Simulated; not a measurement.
**Computed properties of CmPd₃**

```
CELL_PARAMETERS angstrom
4.14700 0.00000 0.00000
0.00000 4.14700 0.00000
0.00000 0.00000 4.14700
ATOMIC_POSITIONS crystal
Cm 0.00000 0.00000 0.00000
Pd 0.00000 0.50000 0.50000
Pd 0.50000 0.00000 0.50000
Pd 0.50000 0.50000 0.00000
```

Atom numbers follow the list: Cm1, Pd2, Pd3, Pd4.

The cell is COD entry 1524326, as deposited and not checked against the literature; nothing was relaxed.

Semilocal functionals without a Hubbard term describe localised f shells poorly; where the shell is localised, the real material differs.

Runs of this kind can end on a higher state of the open shell or of the magnetic order, so this needn't be the ground state of the method.

No spin–orbit coupling, which matters for the heavy atoms here.

Methods: DFT, PBE, all-electron LAPW, scalar-relativistic; DFT, PBE, PAW with the program's default frozen-core files, scalar-relativistic.

For LAPW: a Γ-centred 9×9×9 k mesh, Fermi–Dirac smearing of 0.08 eV, basis error target 1 meV/atom, spin-polarised from start moments Cm1 7 μB. PAW takes a cutoff of 420 eV at this cell. The runs share mesh, smearing and spin set-up. Values come from LAPW unless marked.

```json
{"Pressure at this cell": "19.3 kbar", "Band gap": "none: bands cross the Fermi level, a metal", "Moment of the cell": "7.01 μB", "Moments in the spheres": "Cm1 6.78, Pd2 0.05 μB", "Density of states at the Fermi level (0.2 eV bin)": "1.41 states/eV per cell", "Löwdin charges (with 0.65 e of the cell spilling out of the atomic basis, so their sizes and signs hang on that basis)": "Cm1 -1.30, Pd2 0.65 e", "Bader charges (from the PAW run)": "Cm1 +1.30, Pd2 -0.43 e", "Volume per atom": "17.83 Å³"}
```

Of two timed runs behind this (inputs of 4 atoms), the shorter took 40 s of wall time and the longer 3.2 min, on one thread (processor not recorded). The program was a development build.
